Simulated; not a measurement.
TiNi3 (P6_3/mmc), relaxed with PBEsol (plane waves, PAW): a = 5.0331 Å, b = 5.0331 Å, c = 8.2125 Å, α = 90.00°, β = 90.00°, γ = 120.00°.

ΔH_f (eV/atom): -0.51
K_Hill (GPa): 216
G_Hill (GPa): 109
Θ_D (K): 538

The same phase is relaxed and computed with r²SCAN in the same code. What are the cell and these values now?

a = b = 5.0523 Å, c = 8.2392 Å, α = β = 90.00°, γ = 120.00°.

- ΔH_f (eV/atom): -0.47
- K_Hill (GPa): 213
- G_Hill (GPa): 107
- Θ_D (K): 533

Standing as an ambient phase not checked: TiNi3, P6_3/mmc (Ti on 2c, Ti on 2a, Ni on 6g, Ni on 6h). All cells were relaxed under the symmetry of their starts (and spin orders); stability against distortions was not tested throughout. Rows with no word on spin ran without spin polarisation.

Potentials: the later of the program's two PAW sets.

The program is a plane-wave DFT code.

Formation energies count from the lowest solids of the elements computed at the same level, not from gases.
